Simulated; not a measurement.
Input:

Input:
```yaml
crystal:
  lattice:
    - [6.8450881697, 3.2950430111, 0.0]
    - [-6.8450881697, 3.2950430111, 0.0]
    - [-6.7004204233, 0.0, 7.5229823501]
  atoms:
    - { symbol: Hf, position: [0.6842031798, 0.3157968202, 0.6351564278] }
    - { symbol: Hf, position: [0.3157968202, 0.6842031798, 0.3648435722] }
    - { symbol: Hf, position: [0.9429213451, 0.0570786549, 0.0972964664] }
    - { symbol: Hf, position: [0.0570786549, 0.9429213451, 0.9027035336] }
    - { symbol: P, position: [0.5924364853, 0.4075635147, 0.8360893846] }
    - { symbol: P, position: [0.4075635147, 0.5924364853, 0.1639106154] }
    - { symbol: P, position: [0.1699176386, 0.8300823614, 0.5427641356] }
    - { symbol: P, position: [0.8300823614, 0.1699176386, 0.4572358644] }
    - { symbol: O, position: [0.515376173, 0.484623827, 0.6332259745] }
    - { symbol: O, position: [0.484623827, 0.515376173, 0.3667740254] }
    - { symbol: O, position: [0.2733183757, 0.7266816243, 0.5251128694] }
    - { symbol: O, position: [0.7266816243, 0.2733183757, 0.4748871306] }
    - { symbol: O, position: [0.7332752805, 0.2667247195, 0.9037849444] }
    - { symbol: O, position: [0.2667247195, 0.7332752805, 0.0962150556] }
    - { symbol: O, position: [0.6251835377, 0.9951094311, 0.3577205803] }
    - { symbol: O, position: [0.3748164623, 0.0048905689, 0.6422794197] }
    - { symbol: O, position: [0.9951094311, 0.6251835377, 0.6422794197] }
    - { symbol: O, position: [0.0048905689, 0.3748164623, 0.3577205803] }
    - { symbol: O, position: [0.2412628969, 0.3803720202, 0.1035111894] }
    - { symbol: O, position: [0.7587371031, 0.6196279798, 0.8964888106] }
    - { symbol: O, position: [0.3803720202, 0.2412628969, 0.8964888106] }
    - { symbol: O, position: [0.6196279798, 0.7587371031, 0.1035111894] }
    - { symbol: O, position: [0.1142423475, 0.8857576525, 0.1564829722] }
    - { symbol: O, position: [0.8857576525, 0.1142423475, 0.8435170278] }
    - { symbol: O, position: [0.032767206, 0.967232794, 0.3566647852] }
    - { symbol: O, position: [0.967232794, 0.032767206, 0.6433352148] }
kpoints:
  mp_grid: { grid: [5, 5, 4] }
  band_path:
    path:
      - [[0.0, 0.0, 0.0], [0.3538845823, 0.3538845823, 0.0]]  # Γ-C
      - [[-0.3538845823, 0.6461154177, 0.0], [-0.5, 0.5, 0.0], [0.0, 0.0, 0.0], [-0.5, 0.5, 0.5], [-0.2599911745, 0.7400088255, 0.5]]  # C_2-Y_2-Γ-M_2-D
      - [[0.2599911745, 0.2599911745, 0.5], [0.0, 0.0, 0.5], [0.0, 0.0, 0.0]]  # D_2-A-Γ
      - [[0.0, 0.5, 0.5], [0.0, 0.0, 0.0], [0.0, 0.5, 0.0]]  # L_2-Γ-V_2
      - [VBM, CBM]
    npoints: 7
hamiltonian:
  xc: r2scan
  pseudopotentials: { kind: paw }
scf:
  n_extra_bands: 40
  convergence: { dr2_threshold: 0.0000000001 }
  occupations: { method: fixed }
checkpoint: { write: static.run }
output:
  forces: true
  stress: true
  eigenvalues: true
  cutoff_correction: 700 eV
  dos:
    e_range: [-15.0, 12.0]
    de: 0.05
    nscf_kmesh: { grid: [8, 8, 6] }
    projected: { site_lists: { cell: [Hf, O, P] } }
```

Output (shortened):

```
Pseudopotential: Hf, paw, valence charge 26
Pseudopotential: P, paw, valence charge 5
Pseudopotential: O, paw, valence charge 6
Functional definition: r2SCAN
Crystal: 26 atoms, lattice volume = 339.360 Å³
Basis set: ecut = 500 eV, 8583 PW (Γ), exchange–correlation on 240×240×300 points (64 copies of the dense FFT grid, shifted against one another)
Bands: 156, of which v1, the nominal top of the filled ones, is band 116 counted from 1 (115 counted from 0)
Symmetry: 4 space group operations
Space group: C2/m (ITA 12), of the structure as read, at distance tolerance 7.0e-5 Å
k-points: 33 of 100
SCF iter   1: F=—  HF=-76237.264251 eV  |F-HF|=—  |Δ(HF+E_count)|=         —  Δρ=9.05e-3  dr2=2.42e-1  dr2_τ=2.44e0  ethr=1.77e-3  ⟨swp⟩=5.0  Hψ=19716  notcnv=0  defer=1181
preconditioner: auto → Resta (q_TF=auto, 2.561 Å⁻¹)
SCF iter   2: F=—  HF=-76237.733823 eV  |F-HF|=—  |Δ(HF+E_count)|=   4.70e-1  Δρ=5.13e-3  dr2=5.81e-2  dr2_τ=8.37e-3  ethr=1.04e-4  ⟨swp⟩=2.5  Hψ=9884  notcnv=0  defer=1237
SCF iter   3: F=—  HF=-76237.730436 eV  |F-HF|=—  |Δ(HF+E_count)|=   3.39e-3  Δρ=2.77e-3  dr2=1.25e-2  dr2_τ=1.94e-3  ethr=2.50e-5  ⟨swp⟩=3.0  Hψ=6935  notcnv=0  defer=1253
SCF iter   4: F=—  HF=-76237.730778 eV  |F-HF|=—  |Δ(HF+E_count)|=   3.41e-4  Δρ=5.63e-4  dr2=1.03e-3  dr2_τ=2.92e-4  ethr=5.37e-6  ⟨swp⟩=2.1  Hψ=7499  notcnv=0  defer=1252
SCF iter   5: F=—  HF=-76237.730646 eV  |F-HF|=—  |Δ(HF+E_count)|=   1.31e-4  Δρ=2.01e-4  dr2=8.73e-5  dr2_τ=2.30e-5  ethr=4.46e-7  ⟨swp⟩=2.8  Hψ=7906  notcnv=0  defer=1237
SCF iter   6: F=—  HF=-76237.730675 eV  |F-HF|=—  |Δ(HF+E_count)|=   2.91e-5  Δρ=9.04e-5  dr2=2.30e-5  dr2_τ=3.83e-6  ethr=3.76e-8  ⟨swp⟩=2.9  Hψ=7075  notcnv=0  defer=1224
SCF iter   7: F=—  HF=-76237.730677 eV  |F-HF|=—  |Δ(HF+E_count)|=   1.95e-6  Δρ=2.21e-5  dr2=1.54e-6  dr2_τ=2.74e-7  ethr=9.90e-9  ⟨swp⟩=2.5  Hψ=6917  notcnv=0  defer=1225
SCF iter   8: F=—  HF=-76237.730204 eV  |F-HF|=—  |Δ(HF+E_count)|=   4.73e-4  Δρ=8.23e-6  dr2=2.99e-7  dr2_τ=1.85e-8  ethr=6.66e-10  ⟨swp⟩=2.0  Hψ=8581  notcnv=0  defer=1188
SCF iter  13: F=-76237.730204 eV  HF=-76237.730204 eV  |F-HF|=1.46e-11  |Δ(HF+E_count)|=  1.02e-10  Δρ=6.44e-8  dr2=2.67e-11  dr2_τ=2.86e-12  ethr=1.00e-12  ⟨swp⟩=15.6  Hψ=35084  notcnv=0
SCF 1 converged in 13 iterations: F = -76237.730204 eV  dr2 = 2.67e-11
NSCF: frozen V_eff on 68 k-points
NSCF: frozen V_eff on 68 k-points
NSCF: frozen V_eff on 68 k-points
NSCF: frozen V_eff on 68 k-points
NSCF: frozen V_eff on 68 k-points
NSCF: frozen V_eff on 68 k-points
NSCF: frozen V_eff on 14 k-points
NSCF: frozen V_eff on 9 k-points
NSCF: frozen V_eff on 24 k-points
NSCF: frozen V_eff on 11 k-points
NSCF: frozen V_eff on 24 k-points
NSCF: frozen V_eff on 12 k-points
NSCF: frozen V_eff on 24 k-points
NSCF: frozen V_eff on 12 k-points
NSCF: frozen V_eff on 1 k-points
NSCF: frozen V_eff on 75 k-points
NSCF: frozen V_eff on 114 k-points
SCF converged after 13 iterations
Free energy (F): -76237.730204 eV
Harris-Foulkes:  -76237.730204 eV  (|F-HF|=1.46e-11)
Internal energy: -76237.730204 eV  (E = F + TS)
E sigma→0 (E₀):  -76237.730204 eV
Estimated correction to a cutoff of 700 eV: -0.089641 eV
Fermi energy:    6.100162 eV
--- Per-component energies (eV) ---
  E_band       = -1422.224031
  E_kinetic    = 5200.725758
  E_local      = -39127.495642  (includes V_loc(G=0)·N_el)
  E_nonlocal   = -4013.752837
  E_hartree    = 17344.865410
  E_xc         = -2696.820459
  E_vxc        = -3354.241576  (∫ρ·V_xc dr)
  E_paw        = -32998.586102  (= ΣΔE_a)
  E_vpaw       = 4985.393953  (= ΣTr[D̂ρ^β])
  E_aug_tail   = 0.019167  (compensation charges beyond the density's cutoff)
  E_vtau       = 197.396562  (kinetic-family band-sum trace: ∫τ·v_τ [+ j·A + Jᵃ·Aᵃ] dr)
  E_ewald      = -19947.033282
  E_core_change = 0.347782  (= ΣΔE_core)
  E_smearing   =  0.000000  (= −TS)
  E_closure    =  0.000000  (closes the sum)
  Σ components = -76237.730204   (vs F -76237.730204, Δ=0.00e0)
  [band-id]    e_kinetic+e_local+e_nonlocal+2·e_hartree+e_vxc+e_vpaw+e_augmentation_tail+e_vtau = -1422.223795   (vs E_band -1422.224031, Δ=2.36e-4)
--- Forces (eV/Å), atoms counted from 1 ---
  atom   1  Hf    -0.00252732     0.00000000     0.00004201
  atom   2  Hf     0.00252732     0.00000000    -0.00004201
  atom   3  Hf    -0.00205475     0.00000000     0.00249705
  atom   4  Hf     0.00205475     0.00000000    -0.00249705
  atom   5  P      0.00339308     0.00000000     0.00155775
  atom   6  P     -0.00339308     0.00000000    -0.00155775
  atom   7  P      0.00232136     0.00000000    -0.00300188
  atom   8  P     -0.00232136     0.00000000     0.00300188
  atom   9  O     -0.00050635     0.00000000    -0.00161756
  atom  10  O      0.00050635     0.00000000     0.00161756
  atom  11  O     -0.00013678     0.00000000    -0.00023724
  atom  12  O      0.00013678     0.00000000     0.00023724
  atom  13  O      0.00020911     0.00000000    -0.00091036
  atom  14  O     -0.00020911     0.00000000     0.00091036
  atom  15  O      0.00071936    -0.00162926    -0.00196947
  atom  16  O     -0.00071936     0.00162926     0.00196947
  atom  17  O     -0.00071936    -0.00162926     0.00196947
  atom  18  O      0.00071936     0.00162926    -0.00196947
  atom  19  O      0.00149909    -0.00197658    -0.00173849
  atom  20  O     -0.00149909     0.00197658     0.00173849
  atom  21  O     -0.00149909    -0.00197658     0.00173849
  atom  22  O      0.00149909     0.00197658    -0.00173849
  atom  23  O     -0.00048326     0.00000000    -0.00073582
  atom  24  O      0.00048326     0.00000000     0.00073582
  atom  25  O     -0.00034045     0.00000000    -0.00330346
  atom  26  O      0.00034045     0.00000000     0.00330346
  max |Σ_I F_I| component: 8.67e-19 eV/Å
--- Stress (GPa, compression-positive) ---
        0.010966       0.000000      -0.004073
        0.000000       0.003743       0.000000
       -0.004072       0.000000       0.005373
  P = ⅓ Tr σ = 0.0067 GPa (0.067 kbar)
--- Band table (eV; the first three rows and the last of 33) ---
  k-point 0: bands = ["-56.0105", "-56.0095", "-55.7906", "-55.7799", "-24.2020", "-24.1602", "-24.1336", "-24.0953", "-24.0927", "-24.0589", "-24.0327", "-23.9356", "-23.9166", "-23.8726", "-23.8463", "-23.8104", "-15.6078", "-15.4457", "-14.9544", …
  k-point 1: bands = ["-56.0105", "-56.0095", "-55.7906", "-55.7799", "-24.1959", "-24.1579", "-24.1353", "-24.0952", "-24.0934", "-24.0928", "-23.9959", "-23.9356", "-23.9165", "-23.8811", "-23.8464", "-23.8109", "-15.5811", "-15.4662", "-14.9584", …
  k-point 2: bands = ["-56.0105", "-56.0095", "-55.7906", "-55.7799", "-24.1884", "-24.1476", "-24.1471", "-24.1125", "-24.0951", "-24.0928", "-23.9712", "-23.9356", "-23.9165", "-23.8923", "-23.8467", "-23.8113", "-15.5272", "-15.5137", "-14.9624", …
  k-point 32: bands = ["-56.0105", "-56.0096", "-55.7906", "-55.7799", "-24.1893", "-24.1513", "-24.1441", "-24.1109", "-24.0957", "-24.0922", "-23.9724", "-23.9361", "-23.9161", "-23.8916", "-23.8459", "-23.8114", "-15.5682", "-15.4552", "-14.9476", …
```

Cost: very roughly 40 core-minutes on shared cores.

The first step of the workflow began from a Materials Project structure, measured or hypothetical; the Crystallography Open Database copy checked does not list it. Whether it is the stable phase at ambient conditions was not checked. The cell was relaxed with r²SCAN under the symmetry of its start; whether a distortion lowers the energy is not shown. The run is not spin-polarised. Spin–orbit coupling is left out wherever it is not named.

Potentials: the later of the program's two PAW sets.

The program is a plane-wave DFT code.
